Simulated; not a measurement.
CrN:
```
CELL_PARAMETERS angstrom
      2.97848     0.00000     0.00000
      0.00000     4.13811     0.00000
      0.00000     0.00000     5.76147
ATOMIC_POSITIONS crystal
  Cr 0.50000 0.50000 0.86096
  Cr 0.00000 0.00000 0.13904
  Cr 0.50000 0.50000 0.36096
  Cr 0.00000 0.00000 0.63904
  N  0.00000 0.50000 0.11273
  N  0.50000 0.00000 0.88727
  N  0.50000 0.00000 0.38727
  N  0.00000 0.50000 0.61273
```
The run is spin-polarised; directions of the spins, atom by atom: ↓ ↓ ↑ ↑ 0 0 0 0.

Relaxed with r²SCAN. Independent-particle spectrum: no excitons, no local fields, no scissors shift; 0.1 eV broadening; ε₁ of the summed bands alone. The k-mesh is 8 × 6 × 4, and convergence with it was not tested, so peak heights and fine structure may shift on a denser mesh.

Problem. Tabulate the dielectric function from DFT-r²SCAN with PAW potentials.

Solution. 

```
E (eV)  ε₁ xx  ε₂ xx  ε₁ yy  ε₂ yy  ε₁ zz  ε₂ zz
------  -----  -----  -----  -----  -----  -----
0.0     19.80   0.00  16.67   0.00  18.51   0.00
0.5     21.89   0.00  17.97   0.02  19.75   0.00
1.0     25.99  13.42  19.93   4.03  26.71   4.38
1.5     14.77  17.47  18.80  14.26  20.18  19.67
2.0      6.59  11.06  11.34   9.54   6.76  13.25
2.5     10.97  10.29  11.85   9.42   9.99   9.84
3.0      9.58  13.05  11.45  13.38  12.31  11.79
3.5      7.72  12.79   7.19  14.32   7.82  17.09
4.0      2.37  12.32   2.96  15.72  -1.18  13.71
4.5      0.15   9.54  -0.56  11.54  -0.95   8.12
5.0      1.32   7.29   0.46   7.98   1.43   6.56
5.5      2.37   7.44   0.47   7.54   2.23   7.09
6.0      1.96   7.42   1.28   6.31   1.42   7.33
6.5      1.49   8.45   1.59   7.19   1.30   7.11
7.0     -0.16   7.18   0.52   9.00   0.77   7.43
7.5     -1.00   6.35  -0.59   6.89  -0.04   7.34
8.0     -1.55   5.83  -1.68   5.97  -2.39   5.93
8.5     -0.07   5.25  -1.20   4.11  -1.45   5.69
9.0     -1.94   4.70  -0.61   4.46  -2.68   4.05
9.5     -1.49   4.58  -1.24   5.04  -1.84   3.43
10.0    -2.38   3.60  -2.91   3.33  -2.23   3.00
10.5    -2.02   2.03  -2.13   1.79  -1.76   1.70
11.0    -1.16   1.52  -1.11   1.25  -1.00   1.37
11.5    -0.60   1.15  -0.47   1.00  -0.50   1.03
12.0     0.07   1.10   0.16   0.92   0.16   0.94
```

Problem. From ε at 2.1 eV (xx: 7.05 + 9.35i), find n, k, the normal reflectivity and the absorption coefficient.

Solution. n = 3.06, k = 1.526, R = 35 %, α = 2kE/ħc = 320000 cm⁻¹.

With all bands, ε∞ without local fields is 20.2 (xx), 17.0 (yy), 18.9 (zz).

Space group Pmmn. The first step of the workflow began from a Materials Project structure, measured or hypothetical; the Crystallography Open Database copy checked does not list it. COD files the formula under space group No. 225. Its standing as an ambient phase is unchecked. Symmetry was held in the r²SCAN relaxation, as lowered by the spin order; its stability against distortions is not shown here. Magnetic state: antiferromagnetic, chosen from 5 collinear starts compared on coarse meshes (ties went to the first, and starts can fall back to one state), not a proven ground state. Other orbital occupations within this spin state were not tried. No Hubbard U is applied.

Potentials: the later of the program's two PAW sets.
